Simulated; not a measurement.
# A decomposition energy, worked out: Zn3S2O

All numbers below come from DFT PBE, scalar-relativistic, plane waves, PAW. Settings: cutoff 420 eV, Γ-centred meshes spaced at most about 0.3 Å⁻¹, and about 0.25 Å⁻¹ or finer for metals (2π included), Gaussian smearing. No spin polarisation.

Energies over the elements count from the elements' standard structures at the same level (O₂ as a molecule), with no fitted energy shifts.

Temperature and zero-point effects are left out. No dispersion correction is applied, so the spacing and binding between layers, chains or molecules are poorly described (Zn3S2O I4/mmm). The reference form of S is held partly by dispersion forces, which this level lacks.

A trial structure of Zn3S2O (reached from: S and O ordered on rock salt sites; relaxed: space group I4/mmm (No. 139), a = 3.489 Å, c = 15.318 Å) has a formation energy of -0.688 eV/atom. At its composition the lowest mixture among the elements and 12 reference phases computed alike (others may be missing) consists of these:

```
       phase             source  ΔE_f (eV/atom)
ZnO (P6_3mc)  Materials Project          -1.424
 ZnS (F-43m)                COD          -0.822
```

Question: Write the balanced decomposition and find its energy per atom, per formula unit and per mole of formula units.

Answer: Balancing Zn, S and O gives Zn3S2O → ZnO + 2 ZnS. The left side holds 6 atoms, and the products take 2/6 (ZnO) and 4/6 (ZnS) of them. The mixture therefore lies at 2/6 × (-1.424) + 4/6 × (-0.822) = -1.023 eV/atom. The reaction energy is -1.023 − (-0.688) = -0.335 eV/atom. Times 6 atoms that is -2.010 eV per Zn3S2O, and times 96.485 it is -194 kJ per mole of Zn3S2O. Decomposition is downhill, so the trial structure is unstable against this mixture.
